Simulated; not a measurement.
Values for one crystal, relaxed and computed with PBEsol in a plane-wave PAW code; other levels are named.

| Property | Value |
|---|---|
| Volume per atom | 23.21 Å³ |
| Band gap | 1.21 eV (direct) |
| Hill bulk and shear moduli | 65.3 and 20.8 GPa |
| Static dielectric constant ε0 (ions relaxed, cell fixed) | 9.75 |
| Elastic constants (relaxed ions, GPa) | C11 = 81.2, C12 = 57.3, C44 = 30.1 |
| Hole effective mass, band 1 of 3 at the edge | 0.84 along [100], 4.0 along [110], 1.8 along [111] (mₑ) |
| Electronic dielectric constant ε∞ (DFPT) | 6.36 |

**Question.** Pick the material that matches.
A. CaS, rock salt
B. InS, Pnnm (In on 4g, S on 4g)
C. ZnCd3S4, P-43m (Zn on 1a, Cd on 3c, S on 4e)
D. MgS, rock salt

**Answer.** C, ZnCd3S4, P-43m (Zn on 1a, Cd on 3c, S on 4e)

The first step of the workflow began from a Materials Project structure, measured or hypothetical; the Crystallography Open Database copy checked does not list it. With Zn and Cd taken as one species the cell has the higher symmetry F-43m, so it may be an ordered model of a mixed-site phase. Its standing as an ambient phase is unchecked. The PBEsol relaxation kept the symmetry of its start; of distortions, only those at the zone centre were tested. Scalar-relativistic: spin–orbit coupling is off unless named, which matters more the heavier the elements.

Potentials: the later of the program's two PAW sets.
